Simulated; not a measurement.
# TiO2 with Sb replacing Ti, one structure, two calculations

Cell: a supercell of TiO2 (rutile type, P4_2/mnm) built from an entry of the Crystallography Open Database (COD), with the ions relaxed around the defect (PBE).

```cif
data_Ti11SbO24
_symmetry_space_group_name_H-M 'Pmmm'
_symmetry_Int_Tables_number 47
_cell_length_a 6.4944
_cell_length_b 6.4944
_cell_length_c 8.8722
_cell_angle_alpha 90.000
_cell_angle_beta 90.000
_cell_angle_gamma 90.000
loop_
_atom_site_label
_atom_site_type_symbol
_atom_site_symmetry_multiplicity
_atom_site_Wyckoff_symbol
_atom_site_fract_x
_atom_site_fract_y
_atom_site_fract_z
Sb Sb 1 a 0.0000 0.0000 0.0000
Ti2 Ti 2 q 0.0000 0.0000 0.3399
Ti4 Ti 1 f 0.5000 0.5000 0.0000
Ti5 Ti 2 t 0.5000 0.5000 0.3333
Ti7 Ti 2 s 0.5000 0.0000 0.1721
Ti8 Ti 1 d 0.5000 0.0000 0.5000
Ti10 Ti 2 r 0.0000 0.5000 0.1670
Ti11 Ti 1 g 0.0000 0.5000 0.5000
O13 O 2 i 0.3056 0.0000 0.0000
O14 O 4 w 0.3034 0.0000 0.3334
O16 O 2 k 0.8054 0.5000 0.0000
O17 O 4 x 0.8050 0.5000 0.3341
O19 O 4 v 0.5000 0.3036 0.1668
O20 O 2 p 0.5000 0.3032 0.5000
O22 O 4 u 0.0000 0.8027 0.1698
O23 O 2 n 0.0000 0.8054 0.5000
```

One atom of each set is listed.

First run. Method: Kohn–Sham DFT, PBE, plane waves and PAW, scalar-relativistic, 420 eV cutoff, Γ-centred 3×3×2 k-points, Fermi–Dirac smearing 0.01 eV, cell charge +1.

```csv
site,V_zz (10²¹ V/m²),η
Sb,-2.72,0.23
Ti2,-2.30,0.00
Ti7,-1.41,0.64
Ti8,-1.21,0.92
Ti10,-2.11,0.04
Ti11,3.20,0.94
O13,8.48,0.53
O14,-2.70,0.94
O16,2.12,0.63
O17,2.18,0.79
O19,2.35,0.92
O20,2.32,0.98
O22,7.21,0.76
O23,2.62,0.83
```

Second run. The same atoms and settings, except that the functional is r2SCAN and the cutoff is 500 eV.

Question: Given the first result, estimate the second.

Answer: 

```csv
site,V_zz,η,change of V_zz
Sb,-3.04,0.25,-0.32
Ti2,-2.27,0.06,+0.03
Ti7,-1.49,0.58,-0.08
Ti8,-1.29,0.82,-0.08
Ti10,-2.18,0.06,-0.07
Ti11,3.18,0.98,-0.02
O13,8.49,0.58,+0.01
O14,-2.97,0.83,-0.27
O16,2.21,0.81,+0.09
O17,2.28,0.96,+0.10
O19,-2.54,0.94,–
O20,-2.57,0.90,–
O22,7.28,0.80,+0.07
O23,2.68,0.96,+0.06
```

The largest change of V_zz along a kept axis is on Sb, from -2.72 to -3.04. In per cent, |V_zz| changes by +12 on Sb, -1 to +6 on Ti, 0 to +10 on O (all sites that start above 0.5, bar those whose gradient vanishes or changes sign or whose main axis turns by over 40°). Where |V_zz| stays above 0.1 and the axes keep their order, η moves most on O16, from 0.63 to 0.81. On O19, O20 the largest principal value lies along another axis in the second run, so the two V_zz can't be compared directly. The table leaves out 2 of the 16 sites, with |V_zz| up to 2.17; their tensors move by 0.05 at most along any direction. The statements above cover all sites.

The defect repeats with the cell of 36 atoms, so it feels its images: sites between two images don't show the values beside a lone defect, and zeros or small values of η there can come from the images' arrangement. O and Ti carry a gradient in the pure host already, so the values there aren't the defect's effect alone. The relaxation keeps the site symmetry mmm of the start, so the impurity can't leave its site; a start off the site could end lower. A uniform background compensates the cell's charge. Without spin–orbit coupling (the program notes it for Sb) the gradients can shift by some per cent, and by up to a factor of two, as the program warns. With these PAW files V_zz is typically within 2 to 3 % of all-electron values, but misses above 10 % occur on Sb.
For the first run: The cell keeps the host's lattice, where the PBE pressure is 9 GPa (in a charged cell this depends on the convention for the mean potential).

Run times: of two timed runs behind this (inputs of 36 atoms), the shorter took 2.6 min of wall time and the longer 5.2 min, on one thread of Arm Neoverse V1. Launch command: `dft run input.yaml --threads 1 --pin off --max-ram 3072MiB --backend cpu --events-out ev --progress --plain --runs-dir out`. The machines were shared, so the times are rough. The program was a development build.
